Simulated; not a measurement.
**Profile along the O–Ta line in Ta2O5 (space group Pmmm)**

Ta₂O₅ (space group Pmmm)

```cif
data_O5Ta2
_chemical_formula_sum 'O5 Ta2'
_space_group_name_H-M_alt 'P 1'
_space_group_IT_number 1
_cell_length_a 3.67000
_cell_length_b 3.85904
_cell_length_c 6.43338
_cell_angle_alpha 90.000
_cell_angle_beta 90.000
_cell_angle_gamma 90.000
loop_
_space_group_symop_operation_xyz
  'x, y, z'
loop_
_atom_site_label
_atom_site_type_symbol
_atom_site_fract_x
_atom_site_fract_y
_atom_site_fract_z
_atom_site_occupancy
O1 O 0.00000 0.00000 0.32075 1
O2 O 0.00000 0.00000 0.67925 1
O3 O 0.50000 0.50000 0.50000 1
Ta1 Ta 0.50000 0.00000 0.50000 1
O4 O 0.50000 0.00000 0.00000 1
Ta2 Ta 0.00000 0.00000 0.00000 1
O5 O 0.00000 0.50000 0.00000 1
```

Fields along a shortest O–Ta line of a (0 -1 1) plane (1.84 Å), from O to Ta, interpolated on the slice's grid (step about 0.3 Å). Method: PBEsol (plane waves to 420 eV, PAW, scalar-relativistic). k mesh 7×7×4. Inside the PAW spheres the values are not all-electron values, and peaks at nuclei hang on which shells count as valence. Spin-orbit coupling is left out, though Ta is heavy. Ta2O5 is run without spin polarisation. Ta2O5 was relaxed with its symmetry unable to fall. The relaxation of Ta2O5 began in Pccm and ended in this group.

| distance from O (Å) | valence electron density (e/Å³) | electron localisation function | density of the highest valence band (e/Å³) | density of the lowest conduction band (e/Å³) |
|---|---|---|---|---|
| 0.00 | 7.79 | x | 0.011 | 0.015 |
| 0.09 | 7.70 | x | 0.020 | 0.014 |
| 0.18 | 7.32 | x | 0.041 | 0.013 |
| 0.28 | 6.51 | x | 0.060 | 0.010 |
| 0.37 | 5.33 | x | 0.069 | 0.008 |
| 0.46 | 4.03 | 0.82 | 0.067 | 0.006 |
| 0.55 | 2.85 | 0.80 | 0.058 | 0.004 |
| 0.64 | 1.96 | 0.66 | 0.044 | 0.002 |
| 0.74 | 1.45 | 0.49 | 0.030 | 0.001 |
| 0.83 | 1.28 | 0.37 | 0.017 | 0.000 |
| 0.92 | 1.39 | 0.37 | 0.010 | 0.000 |
| 1.01 | 1.72 | 0.38 | 0.006 | 0.000 |
| 1.10 | 2.29 | 0.50 | 0.005 | 0.000 |
| 1.20 | 3.06 | 0.64 | 0.005 | 0.001 |
| 1.29 | 3.90 | 0.73 | 0.007 | 0.001 |
| 1.38 | 4.51 | 0.67 | 0.008 | 0.002 |
| 1.47 | 4.60 | x | 0.009 | 0.002 |
| 1.56 | 4.39 | x | 0.008 | 0.002 |
| 1.66 | 3.81 | x | 0.005 | 0.002 |
| 1.75 | 3.28 | x | 0.002 | 0.002 |
| 1.84 | 3.06 | x | 0.000 | 0.001 |

x: too close to a nucleus for the ELF to mean much. Band densities are of whole bands, smooth part only.

Density on the O–Ta line (1.84 Å) at its density minimum, 0.8 Å from O: 1.28 e/Å³. ELF at that point: 0.37. Character of the O–Ta contact (rough rule: ELF there above 0.7 covalent, below 0.2 ionic, polar between): polar, between covalent and ionic.
